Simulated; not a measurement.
**F started in the widest void in β-Si3N4, 43 atoms, charge 0**

All numbers below come from an electronic-structure code, DFT, PBEsol, PAW, plane waves.

Input file:

```yaml
crystal:
  lattice:
    - [7.624715, 0.000000, 0.000000]
    - [-3.812357, 6.603197, 0.000000]
    - [0.000000, 0.000000, 8.731299]
  atoms:
    - { symbol: Si, position: [0.172150, 0.766554, 0.079454] }
    - { symbol: Si, position: [0.176128, 0.765076, 0.419064] }
    - { symbol: Si, position: [0.172969, 0.762495, 0.748432] }
    - { symbol: Si, position: [0.229714, 0.404760, 0.079814] }
    - { symbol: Si, position: [0.231719, 0.405320, 0.418196] }
    - { symbol: Si, position: [0.229903, 0.405135, 0.745515] }
    - { symbol: Si, position: [0.593710, 0.825488, 0.083917] }
    - { symbol: Si, position: [0.586087, 0.822221, 0.414895] }
    - { symbol: Si, position: [0.592129, 0.830813, 0.751798] }
    - { symbol: Si, position: [0.824288, 0.230441, 0.247908] }
    - { symbol: Si, position: [0.825783, 0.231989, 0.584247] }
    - { symbol: Si, position: [0.823856, 0.232830, 0.914165] }
    - { symbol: Si, position: [0.766300, 0.593457, 0.249132] }
    - { symbol: Si, position: [0.766127, 0.593143, 0.581271] }
    - { symbol: Si, position: [0.769433, 0.591143, 0.918392] }
    - { symbol: Si, position: [0.402815, 0.173662, 0.252424] }
    - { symbol: Si, position: [0.407203, 0.176560, 0.583842] }
    - { symbol: Si, position: [0.406982, 0.173285, 0.918030] }
    - { symbol: N, position: [0.331913, 0.663758, 0.086648] }
    - { symbol: N, position: [0.337006, 0.674498, 0.412422] }
    - { symbol: N, position: [0.329740, 0.663638, 0.753912] }
    - { symbol: N, position: [0.667336, 0.333836, 0.254238] }
    - { symbol: N, position: [0.671170, 0.335303, 0.580623] }
    - { symbol: N, position: [0.667227, 0.334827, 0.915408] }
    - { symbol: N, position: [0.329328, 0.025323, 0.081173] }
    - { symbol: N, position: [0.331717, 0.028289, 0.417416] }
    - { symbol: N, position: [0.328619, 0.029832, 0.747760] }
    - { symbol: N, position: [0.976920, 0.306192, 0.082399] }
    - { symbol: N, position: [0.970618, 0.301225, 0.415651] }
    - { symbol: N, position: [0.975032, 0.302154, 0.750088] }
    - { symbol: N, position: [0.695880, 0.667658, 0.081466] }
    - { symbol: N, position: [0.704585, 0.670771, 0.420768] }
    - { symbol: N, position: [0.701838, 0.673915, 0.749894] }
    - { symbol: N, position: [0.674834, 0.971479, 0.250265] }
    - { symbol: N, position: [0.671926, 0.967393, 0.582821] }
    - { symbol: N, position: [0.673753, 0.966039, 0.916580] }
    - { symbol: N, position: [0.030309, 0.698814, 0.253357] }
    - { symbol: N, position: [0.040818, 0.700882, 0.582496] }
    - { symbol: N, position: [0.027669, 0.699211, 0.914800] }
    - { symbol: N, position: [0.296792, 0.322045, 0.247268] }
    - { symbol: N, position: [0.301711, 0.326976, 0.582141] }
    - { symbol: N, position: [0.296991, 0.327536, 0.914471] }
    - { symbol: F, position: [0.063768, 0.075399, 0.449580], spin: 1 }
  symmetry: { detect: false }
kpoints:
  mp_grid: { grid: [1, 1, 1], shift: [0.25, 0.25, 0.25] }
hamiltonian:
  xc: pbesol
magnetization:
  spin_polarized: true
scf:
  occupations: { method: fermi_dirac, width: 0.01 }
relax:
  f_tol: 0.03
  max_steps: 80
  escape_saddle: false
  adjacent_minimum: "off"
output:
  forces: true
  eigenvalues: true
  populations: true
```

Launch command:

```sh
dft run in.yaml --threads 4 --pin off --max-ram 61750MiB --runs-dir r --events-out ev --progress --plain --backend cuda --devices 0, --max-vram 37GiB
```

The program printed, less machine lines and repeats, with […] for rows cut from tables:

```
Pseudopotentials: kind: paw
Functional definition: PBEsol
  exchange = pbesol_x
  correlation = pbesol_c
Crystal: 43 atoms, lattice volume = 439.599 Å³
Basis set: ecut = 420 eV, 8663 PW (Γ), exchange–correlation on 108×108×120 points (8 copies of the dense FFT grid, shifted against one another)
Bands: 143, of which v1, the nominal top of the filled ones, is band 100 counted from 1 (99 counted from 0)
Symmetry: 1 space group operations
k-points: 1
Non-local potential: Si, projectors of the file, l = 0: 2, l = 1: 2, l = 2: 2
Non-local potential: N, projectors of the file, l = 0: 2, l = 1: 2, l = 2: 1
Non-local potential: F, projectors of the file, l = 0: 2, l = 1: 2, l = 2: 1
PAW form: soft (Blöchl's): semilocal exchange-correlation on the pseudo side does not see the compensation charge
PAW frozen core: Si, regenerated for the run's functional, and the local potential with it (the file was generated under x = pbe(κ = 0.804, μ = 0.2195149727645171), c = pbe(β = 0.06672455060314922))
PAW frozen core: N, regenerated for the run's functional, and the local potential with it (the file was generated under x = pbe(κ = 0.804, μ = 0.2195149727645171), c = pbe(β = 0.06672455060314922))
PAW frozen core: F, regenerated for the run's functional, and the local potential with it (the file was generated under x = pbe(κ = 0.804, μ = 0.2195149727645171), c = pbe(β = 0.06672455060314922))
[…]
Initial density: superposition of atomic densities (chi_scale 0.1, normalization cell, long waves kept (reshape's long-wave potential 0.70 eV rms))
Starting moments: Σ|m| = 1 μB on 1 of 43 sites
Initial wavefunctions: pseudopotential atomic-orbital guess
Functional: x = pbesol(κ = 0.804, μ = 0.12345679012345678), c = pbesol(β = 0.046)
SCF iter   1: F=—  HF=-21166.255772 eV  |F-HF|=—  |Δ(HF+E_count)|=         —  Δρ=1.29e-1 (↑1.29e-1 ↓1.14e-1)  dr2=3.81e2  dr2_m=5.28e-1  M=1.011 μB ∫|m|=1.159 μB  β_m=0.30  ethr=3.10e-3  ⟨swp⟩=6.0  Hψ=1296  notcnv=0  defer=32
[…]
spin=Collinear: Resta preconditioning applied to the charge; magnetization (m = ρ↑ − ρ↓) channel mixes plain (no charge-response kernel on spin).
SCF iter   2: F=—  HF=-21131.568905 eV  |F-HF|=—  |Δ(HF+E_count)|=    3.47e1  Δρ=6.92e-2 (↑5.01e-2 ↓6.92e-2)  dr2=4.91e1  dr2_m=8.18e-1  M=0.101 μB ∫|m|=0.194 μB  β_m=0.30  ethr=3.10e-3  ⟨swp⟩=5.0  Hψ=1175  notcnv=0  defer=70
[…]
spin=Collinear: Kerker preconditioning applied to the charge; magnetization (m = ρ↑ − ρ↓) channel mixes plain (no charge-response kernel on spin).
[…]
Mixer restart at iter 11: flushing history
spin-set hold released at iteration 11 (site moments contracting): the magnetisation degrees of freedom join the quasi-Newton model from the next iteration; the mixer history was flushed
[…]
SCF 1 converged in 17 iterations: F = -21117.755626 eV  dr2 = 3.64e-6
[…]
relax step   1: F+E_penalty+E_count = -21117.75562629 eV  Δ(F+E_penalty+E_count) = +0.000e0 eV  max|allowed force component| = 2.874e0 eV/Å  Δτ_max = 0.0000 Å  (17 SCF iters, dr2 threshold 2.25e-5 eV, accepted)
Initial density: handed on by an earlier stage of this run
Starting moments: Σ|m| = 1 μB on 1 of 43 sites; this step starts from the density that it was given
Initial wavefunctions: those handed on with the density
[…]
spin=Collinear: Resta preconditioning applied to the charge; magnetization (m = ρ↑ − ρ↓) channel mixes plain (no charge-response kernel on spin).
relax step   2: F+E_penalty+E_count = -21118.78848773 eV  Δ(F+E_penalty+E_count) = -1.033e0 eV  max|allowed force component| = 1.669e0 eV/Å  Δτ_max = 0.1960 Å  (7 SCF iters, dr2 threshold 1.00e-4 eV, accepted)
[…]
spin=Collinear: Resta preconditioning applied to the charge; magnetization (m = ρ↑ − ρ↓) channel mixes plain (no charge-response kernel on spin).
relax step   3: F+E_penalty+E_count = -21119.18507322 eV  Δ(F+E_penalty+E_count) = -3.966e-1 eV  max|allowed force component| = 2.298e-1 eV/Å  Δτ_max = 0.1778 Å  (7 SCF iters, dr2 threshold 1.00e-4 eV, accepted)
[…]
spin=Collinear: Resta preconditioning applied to the charge; magnetization (m = ρ↑ − ρ↓) channel mixes plain (no charge-response kernel on spin).
relax step   4: F+E_penalty+E_count = -21119.20714023 eV  Δ(F+E_penalty+E_count) = -2.207e-2 eV  max|allowed force component| = 1.399e-1 eV/Å  Δτ_max = 0.0596 Å  (8 SCF iters, dr2 threshold 3.30e-6 eV, accepted)
[…]
spin=Collinear: Resta preconditioning applied to the charge; magnetization (m = ρ↑ − ρ↓) channel mixes plain (no charge-response kernel on spin).
relax step   5: F+E_penalty+E_count = -21119.21353954 eV  Δ(F+E_penalty+E_count) = -6.399e-3 eV  max|allowed force component| = 6.286e-2 eV/Å  Δτ_max = 0.0552 Å  (7 SCF iters, dr2 threshold 1.22e-6 eV, accepted)
[…]
spin=Collinear: Resta preconditioning applied to the charge; magnetization (m = ρ↑ − ρ↓) channel mixes plain (no charge-response kernel on spin).
relax step   6: F+E_penalty+E_count = -21119.21523516 eV  Δ(F+E_penalty+E_count) = -1.696e-3 eV  max|allowed force component| = 6.532e-2 eV/Å  Δτ_max = 0.0122 Å  (8 SCF iters, accepted)
[…]
spin=Collinear: Resta preconditioning applied to the charge; magnetization (m = ρ↑ − ρ↓) channel mixes plain (no charge-response kernel on spin).
relax step   7: F+E_penalty+E_count = -21119.21659655 eV  Δ(F+E_penalty+E_count) = -1.361e-3 eV  max|allowed force component| = 7.711e-2 eV/Å  Δτ_max = 0.0240 Å  (8 SCF iters, accepted)
[…]
spin=Collinear: Resta preconditioning applied to the charge; magnetization (m = ρ↑ − ρ↓) channel mixes plain (no charge-response kernel on spin).
relax step   8: F+E_penalty+E_count = -21119.21806046 eV  Δ(F+E_penalty+E_count) = -1.464e-3 eV  max|allowed force component| = 6.315e-2 eV/Å  Δτ_max = 0.0337 Å  (6 SCF iters, dr2 threshold 5.95e-6 eV, accepted)
preconditioner: auto → Resta (q_TF=auto, 2.391 Å⁻¹)  ε∞=4.1  [insulator: Δε(μ)=0.574 eV  Ē_g=14.245 eV  σ=0.010 eV  W_gap=1.00  n_scr=108 (ndim 8)  ℏωp=25.0 eV  f_vac=0.024  D(μ)=0.00/eV (n_scr^D=0)  ε∞_Penn≈4.1]
spin=Collinear: Resta preconditioning applied to the charge; magnetization (m = ρ↑ − ρ↓) channel mixes plain (no charge-response kernel on spin).
relax step   9: F+E_penalty+E_count = -21119.17452074 eV  Δ(F+E_penalty+E_count) = +4.354e-2 eV  max|allowed force component| = 3.507e-1 eV/Å  Δτ_max = 0.1051 Å  (7 SCF iters, dr2 threshold 2.67e-6 eV, rejected (line search))
preconditioner: auto → Resta (q_TF=auto, 2.391 Å⁻¹)  ε∞=4.1  [insulator: Δε(μ)=0.437 eV  Ē_g=14.249 eV  σ=0.010 eV  W_gap=1.00  n_scr=108 (ndim 8)  ℏωp=25.0 eV  f_vac=0.024  D(μ)=0.00/eV (n_scr^D=0)  ε∞_Penn≈4.1]
spin=Collinear: Resta preconditioning applied to the charge; magnetization (m = ρ↑ − ρ↓) channel mixes plain (no charge-response kernel on spin).
relax step  10: F+E_penalty+E_count = -21119.22021879 eV  Δ(F+E_penalty+E_count) = -2.158e-3 eV  max|allowed force component| = 4.101e-2 eV/Å  Δτ_max = 0.0525 Å  (9 SCF iters, accepted)
preconditioner: auto → Resta (q_TF=auto, 2.391 Å⁻¹)  ε∞=4.1  [insulator: Δε(μ)=0.532 eV  Ē_g=14.243 eV  σ=0.010 eV  W_gap=1.00  n_scr=108 (ndim 8)  ℏωp=25.0 eV  f_vac=0.024  D(μ)=0.00/eV (n_scr^D=0)  ε∞_Penn≈4.1]
spin=Collinear: Resta preconditioning applied to the charge; magnetization (m = ρ↑ − ρ↓) channel mixes plain (no charge-response kernel on spin).
relax step  11: F+E_penalty+E_count = -21119.21929477 eV  Δ(F+E_penalty+E_count) = +9.240e-4 eV  max|allowed force component| = 1.211e-1 eV/Å  Δτ_max = 0.0777 Å  (9 SCF iters, rejected (line search))
preconditioner: auto → Resta (q_TF=auto, 2.391 Å⁻¹)  ε∞=4.1  [insulator: Δε(μ)=0.504 eV  Ē_g=14.244 eV  σ=0.010 eV  W_gap=1.00  n_scr=108 (ndim 8)  ℏωp=25.0 eV  f_vac=0.024  D(μ)=0.00/eV (n_scr^D=0)  ε∞_Penn≈4.1]
spin=Collinear: Resta preconditioning applied to the charge; magnetization (m = ρ↑ − ρ↓) channel mixes plain (no charge-response kernel on spin).
[…]
SCF 12 converged in 9 iterations: F = -21119.220654 eV  dr2 = 4.60e-9
  greatest PAW one-centre occupation: 0.937 electrons in one spin orbital (limit 2), on the F atom at site 42 (counted from 0), in its partial waves of l = 0
relax step  12: F+E_penalty+E_count = -21119.22065437 eV  Δ(F+E_penalty+E_count) = -4.356e-4 eV  max|allowed force component| = 2.701e-2 eV/Å  Δτ_max = 0.0168 Å  (9 SCF iters, accepted)
[…]
preconditioner: auto → Resta (q_TF=auto, 2.391 Å⁻¹)  ε∞=4.1  [insulator: Δε(μ)=0.496 eV  Ē_g=14.244 eV  σ=0.010 eV  W_gap=1.00  n_scr=108 (ndim 8)  ℏωp=25.0 eV  f_vac=0.024  D(μ)=0.00/eV (n_scr^D=0)  ε∞_Penn≈4.1]
spin=Collinear: Resta preconditioning applied to the charge; magnetization (m = ρ↑ − ρ↓) channel mixes plain (no charge-response kernel on spin).
[…]
SCF iter   7: F=-21119.220780 eV  HF=-21119.220780 eV  |F-HF|=2.00e-10  |Δ(HF+E_count)|=   7.66e-8  Δρ=2.44e-6 (↑2.04e-6 ↓2.44e-6)  dr2=8.51e-8  dr2_m=2.67e-9  M=1.000 μB ∫|m|=1.083 μB  β_m=0.70  ethr=5.03e-11  ⟨swp⟩=12.0  Hψ=1516  notcnv=0
SCF iter   8: F=-21119.220780 eV  HF=-21119.220780 eV  |F-HF|=2.84e-9  |Δ(HF+E_count)|=   2.76e-8  Δρ=1.25e-6 (↑9.36e-7 ↓1.25e-6)  dr2=1.62e-8  dr2_m=5.43e-10  M=1.000 μB ∫|m|=1.083 μB  ethr=4.28e-11  ⟨swp⟩=2.0  Hψ=737  notcnv=0
SCF 13 converged in 8 iterations: F = -21119.220780 eV  dr2 = 1.62e-8
relax step  13: F+E_penalty+E_count = -21119.22078040 eV  Δ(F+E_penalty+E_count) = -1.260e-4 eV  max|allowed force component| = 2.591e-2 eV/Å  Δτ_max = 0.0320 Å  (8 SCF iters, accepted)
SCF converged after 8 iterations
Magnetization: 1.0000 μB (100.0000 up, 99.0000 down)
Absolute magnetization: 1.0839 μB (∫|ρ↑−ρ↓|, with the PAW one-centre terms)
Spin contamination: 0.0027 ħ² per cell (⟨S²⟩ above its minimum at these occupations)
Per-site moments (μB) at R_I (Å): [(2.547192735783957e-5, 0.713519762060094), (-0.00012048198142067991, 0.715432780230386), (6.755806725699114e-6, 0.7135476130113895), (4.554174317126646e-5, 0.7126736589590286), (-0.0002345802075117778, 0.7149585091290845), (4.672149814511494e-5, 0.7127241694759427), (0.00010562803245520329, 0.7139914405236449), (0.0003193914570876509, 0.7184944907220759), (0.0001
Free energy (F): -21119.220780 eV
Harris-Foulkes:  -21119.220780 eV  (|F-HF|=2.84e-9)
Internal energy: -21119.220780 eV  (E = F + TS)
E sigma→0 (E₀):  -21119.220780 eV
Fermi energy:    8.140853 eV
--- Per-component energies (eV) ---
  E_band       = 185.613666
  E_kinetic    = 4241.948415
  E_local      = -6684.292331  (includes V_loc(G=0)·N_el)
  E_nonlocal   = 1609.773081
  E_hartree    = 2215.600237
  E_xc         = -2532.982952
  E_vxc        = -2824.267874  (∫ρ·V_xc dr)
  E_paw        = -12130.092814  (= ΣΔE_a)
  E_vpaw       = -588.753328  (= ΣTr[D̂ρ^β])
  E_aug_tail   = 0.004421  (compensation charges beyond the density's cutoff)
  E_ewald      = -7840.463742
  E_core_change = 1.284906  (= ΣΔE_core)
  E_smearing   = -0.000000  (= −TS)
  E_closure    = -0.000000  (closes the sum)
  Σ components = -21119.220780   (vs F -21119.220780, Δ=0.00e0)
--- Forces (eV/Å), atoms counted from 1 ---
  atom   1  Si    -0.00634981    -0.00988417    -0.00536289
  atom   2  Si    -0.00055177    -0.01253442    -0.00126709
  atom   3  Si     0.00463701    -0.00442082     0.00451251
  atom   4  Si    -0.00844240    -0.00346880    -0.01262427
  atom   5  Si    -0.00506798    -0.02591444     0.01049175
  atom   6  Si    -0.00105123     0.00088056     0.00215504
  atom   7  Si    -0.00210183     0.00859976     0.00474191
  atom   8  Si    -0.00509744     0.01699567     0.00947749
  atom   9  Si    -0.00608571     0.00386091    -0.01090894
  atom  10  Si    -0.00509214     0.00439048    -0.01001663
  atom  11  Si    -0.00842183    -0.00384968     0.00590178
  atom  12  Si     0.00350988     0.00139222     0.00465177
  atom  13  Si     0.00323971    -0.00632928    -0.00204967
  atom  14  Si     0.00842283    -0.01132330     0.00950816
  atom  15  Si     0.00636115    -0.00663982    -0.00350705
  atom  16  Si     0.00265523     0.00082931    -0.00194172
  atom  17  Si     0.00430689     0.01783877     0.00479564
  atom  18  Si     0.00113327     0.01367239    -0.00511946
  atom  19  N     -0.00136251     0.00002712     0.00267567
  atom  20  N      0.00453385     0.01028821     0.00171126
  atom  21  N      0.00037857     0.00134129    -0.00465453
  atom  22  N     -0.00710765     0.00571794    -0.00022624
  atom  23  N     -0.01611850     0.00769824    -0.00024296
  atom  24  N     -0.00383854     0.00259906    -0.00039527
  atom  25  N     -0.00034612     0.00762834     0.00616687
  atom  26  N     -0.00039264     0.00835772    -0.00488357
  atom  27  N      0.00037916     0.00894962     0.00132741
  atom  28  N     -0.00089453    -0.00198262    -0.00717989
  atom  29  N      0.00449165     0.00496239    -0.00247421
  atom  30  N     -0.00269013    -0.00307752     0.00689221
  atom  31  N      0.00502985    -0.00252539    -0.00363447
  atom  32  N      0.01123675    -0.01176767    -0.00284083
  atom  33  N      0.00630309    -0.00285712     0.00415562
  atom  34  N     -0.00087885    -0.00021217    -0.00689069
  atom  35  N      0.00073449    -0.00340525    -0.00035707
  atom  36  N     -0.00286456    -0.00019997     0.00192830
  atom  37  N     -0.00444514    -0.00186784     0.00107447
  atom  38  N     -0.00641241    -0.00031156    -0.00528885
  atom  39  N     -0.00710273    -0.00855027     0.00381965
  atom  40  N      0.01451776    -0.00316795     0.00967102
  atom  41  N      0.01353923    -0.00096101    -0.00820903
  atom  42  N      0.00215048     0.00038592     0.00309452
  atom  43  F      0.00502113    -0.00130752     0.00127867
  max |Σ_I F_I| component: 1.43e-4 eV/Å
--- Band table (eV) ---
  k-point 0 ↑: bands = ["-13.5116", "-9.4443", "-9.0379", "-8.8340", "-8.8111", "-8.4465", "-8.2161", "-7.8449", "-7.8025", "-7.5620", "-7.4065", "-7.3426", "-7.2226", "-6.9715", "-6.8693", "-6.7040", "-6.6041", "-6.4726", "-6.3950", "-6.3425", "-6.2582", "-6.2208", "-6.1335", "-6.1040", "-6.0414", "-1.3572", "-0.9059", "-0.8677", "-0.7765", "-0.4555", "-0.3022", "-0.2582", "-0.0012", "0.1150", "0 …
  k-point 0 ↓: bands = ["-12.8507", "-9.4145", "-8.9767", "-8.8241", "-8.7728", "-8.3919", "-8.1848", "-7.7933", "-7.7758", "-7.5081", "-7.3768", "-7.3131", "-7.1890", "-6.9416", "-6.8098", "-6.6791", "-6.5954", "-6.4198", "-6.3746", "-6.3218", "-6.2526", "-6.1964", "-6.1182", "-6.0916", "-6.0262", "-1.3447", "-0.8862", "-0.8528", "-0.7614", "-0.4461", "-0.2796", "-0.2463", "0.0112", "0.1333", "0. …
--- Relaxed structure (13 steps of the walk, 11 accepted, 0 SCFs on fresh bases) ---
  F+E_penalty+E_count = -21119.22078040 eV   max|allowed force component| = 2.591e-2 eV/Å
  atoms:
    - { symbol: Si, position: [0.1740861396152964, 0.765871170094331, 0.08376205315943486] }
    - { symbol: Si, position: [0.17627521754905534, 0.7671826069222638, 0.4171278694004206] }
    - { symbol: Si, position: [0.17395780066868896, 0.7657686399856947, 0.7504618188926193] }
    - { symbol: Si, position: [0.23641462712273942, 0.40702498471293275, 0.08364391474006308] }
    - { symbol: Si, position: [0.2389732617949808, 0.4041495176294215, 0.4170576500407386] }
    - { symbol: Si, position: [0.23631125935047742, 0.4069751753301768, 0.7506319565289236] }
    - { symbol: Si, position: [0.593720516914064, 0.8260707064415086, 0.08345254143371446] }
    - { symbol: Si, position: [0.5960910378155648, 0.8265899371516271, 0.417060963458043] }
    - { symbol: Si, position: [0.5937214559838626, 0.8260840215680763, 0.7507908255718209] }
    - { symbol: Si, position: [0.8248208944111988, 0.230628825636159, 0.2464840908503681] }
    - { symbol: Si, position: [0.8248110794167454, 0.23074736926818923, 0.5877459465075279] }
    - { symbol: Si, position: [0.828961247853785, 0.23328088619867934, 0.9170926165385178] }
    - { symbol: Si, position: [0.7681865829987029, 0.5942555642573291, 0.2506137162280656] }
    - { symbol: Si, position: [0.7681468206706464, 0.5942822713442408, 0.5834684336890955] }
    - { symbol: Si, position: [0.7685569762013569, 0.5941430231646798, 0.9170665086926499] }
    - { symbol: Si, position: [0.40829109603443076, 0.17289737952320855, 0.2502942418619315] }
    - { symbol: Si, position: [0.4081694428344664, 0.17277717186187713, 0.5838489406146334] }
    - { symbol: Si, position: [0.408181179229242, 0.17301371944240596, 0.9170828686222572] }
    - { symbol: N, position: [0.3339108766726129, 0.6660434290487712, 0.08283947545775443] }
    - { symbol: N, position: [0.33439366977677093, 0.6646080394676038, 0.4170786277187445] }
    - { symbol: N, position: [0.3338589774279636, 0.666018979705905, 0.7513908276783333] }
    - { symbol: N, position: [0.6691667681997686, 0.33398242807306205, 0.24901459957823885] }
    - { symbol: N, position: [0.6690774262675153, 0.3339952227399114, 0.5851397459000022] }
    - { symbol: N, position: [0.6689732072389184, 0.3336480011808917, 0.9171154088796136] }
    - { symbol: N, position: [0.3308308887662406, 0.02885237905151006, 0.0837087002877046] }
    - { symbol: N, position: [0.33965312003301973, 0.02935739724011763, 0.4170871549018247] }
    - { symbol: N, position: [0.3307418001722538, 0.028760893035993114, 0.7504505321849444] }
    - { symbol: N, position: [0.9739621986040786, 0.29913405298415296, 0.08355810213325343] }
    - { symbol: N, position: [0.9713318145599816, 0.3104743404304984, 0.41717217891158176] }
    - { symbol: N, position: [0.9739064324036204, 0.2991823015536389, 0.7507420654658051] }
    - { symbol: N, position: [0.7018036230795863, 0.6718859234677009, 0.08367755243888819] }
    - { symbol: N, position: [0.6939356782816766, 0.6633671406936116, 0.41708365755902693] }
    - { symbol: N, position: [0.701755302102092, 0.6718808020880743, 0.7505069246130361] }
    - { symbol: N, position: [0.6653452067523247, 0.9700777186777542, 0.24946172347063106] }
    - { symbol: N, position: [0.6655135382895265, 0.9701095221022843, 0.5847191672768421] }
    - { symbol: N, position: [0.6699343759992484, 0.9707900772413671, 0.9170972012832823] }
    - { symbol: N, position: [0.030054179423181282, 0.6966822748680829, 0.250848199300049] }
    - { symbol: N, position: [0.030019005009464528, 0.6965938240479304, 0.5832995483552913] }
    - { symbol: N, position: [0.029798713778132202, 0.6984449245523796, 0.9170724667018724] }
    - { symbol: N, position: [0.31029240579356476, 0.336011627175321, 0.24888432773348845] }
    - { symbol: N, position: [0.3099117444906493, 0.33570093804449547, 0.5852603793482395] }
    - { symbol: N, position: [0.30399450826750385, 0.33045969468693603, 0.9170670418503383] }
    - { symbol: F, position: [0.00495390214500048, 0.05356009730920458, 0.41617843414038663] }
--- Löwdin populations: 43 sites ---
  site symbol       q [e]    m [muB]
     0     Si      2.5832    -0.0006
     1     Si      2.5886    -0.0031
[…]
    41      N      5.9493     0.0004
    42      F      7.4249     0.3778
  spilling = 0.013849 (of n_electrons = 199.000000)
```

Total energies depend on the potentials used, so only differences within one code and one set of settings carry meaning.

One k point and one spin start were run, so the state needn't be the lowest, and an added charge can sit in a band of the host.

Time: 16 s of wall time on one NVIDIA H100 with 4 processor threads, on a host shared with other runs; peak host memory 1.1 GiB.
